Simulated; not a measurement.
# Property card for two-dimensional Zr2CF2

Zr$_{2}$CF$_{2}$:
```
CELL_PARAMETERS angstrom
      3.30314     0.00000     0.00000
     -1.65157     2.86061     0.00000
      0.00000     0.00000    37.00000
ATOMIC_POSITIONS crystal
  F  0.33333 0.66667 0.43071
  Zr 0.66667 0.33333 0.46673
  C  0.00000 0.00000 0.50000
  Zr 0.33333 0.66667 0.53327
  F  0.66667 0.33333 0.56929
```
The layer is periodic in x and y and isolated along z.

Method: PBE in a plane-wave PAW code. Lattice and atoms are relaxed at this level; other levels are named.

Structure:

```
Property                                    Result
-------------------------------------  -----------
In-plane lattice                       a = 3.303 Å
Distance between the outermost nuclei       5.13 Å
```

Electronic structure:

```
Item                            Result
----------------------------  --------
Electronic character          metallic
Work function                  3.96 eV
Gap with spin–orbit coupling      none
```

Phonons:

```
Property                                          Result
-----------------------------  -------------------------
Highest zone-centre frequency                   78.1 meV
Dynamical stability at Γ       no clearly imaginary mode
```

Space group P-3m1 (M2XT2 MXene (fcc sites)-type). The layer was typed in or built on a layer type; whether it exists free-standing was not checked. Symmetry was held in the PBE relaxation. No spin polarisation was allowed. As this level gives no gap, phonon frequencies hold no LO–TO term and depend on the k-mesh and smearing (Fermi–Dirac, 0.1 eV here). Scalar-relativistic: spin–orbit coupling is off unless named, which matters more the heavier the elements.

Potentials: the later of the program's two PAW sets.
